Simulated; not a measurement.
**BP, first-principles data**

BP:
```
CELL_PARAMETERS angstrom
      0.00000     2.15906     2.15906
      2.15906     0.00000     2.15906
      2.15906     2.15906     0.00000
ATOMIC_POSITIONS crystal
  P  0.00000 0.00000 0.00000
  B  0.50000 0.50000 0.50000
```

Space group Fm-3m (No. 225), rock salt; conventional cell a = 4.318 Å, b = 4.318 Å, c = 4.318 Å, α = 90.00°, β = 90.00°, γ = 90.00°.

Method: DFT-r²SCAN with PAW potentials. The cell and atoms are relaxed at this level. Other levels are named where they apply.

Cell and energy:

```yaml
volume_per_atom: 10.06 Å³
density: 3.45 g/cm³
Formation energy from the elements (no fitted shifts): 0.72 eV/atom
```

Electronic structure:

```yaml
electronic_character: metallic (no gap)
Density of states at the Fermi level: 0.34 states/eV per atom (mean over ±0.08 eV)
```

Mechanics:

```yaml
Bulk modulus (Birch–Murnaghan fit): 1620 kbar
Pressure derivative B′: 4.1
Elastic constants (relaxed ions, GPa): C11 = 219, C12 = 132, C44 = 77.0
mechanical_stability: stable (all eigenvalues of C positive)
hill_bulk_and_shear_moduli: 161 and 61.1 GPa
Young's modulus: 163 GPa
Poisson's ratio: 0.33
debye_temperature_from_the_elastic_constants: 651 K
```

Charges:

```yaml
bader_charges: P -0.04, B +0.04 e
```

The start of the workflow was typed in or built on a structure type; neither database checked (COD, Materials Project) lists it. It is not the phase usual at ambient conditions (space group No. 216). The r²SCAN relaxation kept the symmetry of its start; its stability against distortions is not shown here. Its formation energy is positive at this level, so this hypothetical phase is unstable against separation into the elements. As this level gives no gap, shear constants depend on the k-mesh and smearing (Fermi–Dirac, 0.1 eV here). The references are the lowest solids computed at this level, not always the standard phases.

Potentials: the later of the program's two PAW sets.
